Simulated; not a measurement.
WGeN4Si:
```yaml
crystal:
  lattice:
    - [2.96658, 0.00000, 0.00000]
    - [-1.48329, 2.56913, 0.00000]
    - [0.00000, 0.00000, 41.00000]
  atoms:
    - { symbol: N, position: [0.66667, 0.33333, 0.41187] }
    - { symbol: Si, position: [0.00000, 0.00000, 0.42367] }
    - { symbol: N, position: [0.00000, 0.00000, 0.46638] }
    - { symbol: W, position: [0.33333, 0.66667, 0.49658] }
    - { symbol: N, position: [0.00000, 0.00000, 0.52667] }
    - { symbol: Ge, position: [0.00000, 0.00000, 0.57235] }
    - { symbol: N, position: [0.66667, 0.33333, 0.58813] }
```
Free-standing layer in the xy plane with vacuum along z and no interaction between images.

Relaxed with PBE.

Q: All from PBE (plane waves, PAW), unless another level is named. Give the electron effective mass, in the valley at K.

A: 0.31 mₑ.

Q: What about the electron affinity (Kohn–Sham)?

A: 3.82 from the upper, 3.36 eV from the lower vacuum level.

Q: Next, the band gap?

A: 1.63 eV (indirect).

Space group P3m1 (Janus MA2Z4-type). The layer was typed in or built on a layer type; whether it exists free-standing was not checked. The PBE relaxation kept the symmetry of its start; its stability against distortions is not shown here. The run is not spin-polarised. Scalar-relativistic: spin–orbit coupling is off unless named, which matters more the heavier the elements.

Potentials: the later of the program's two PAW sets.
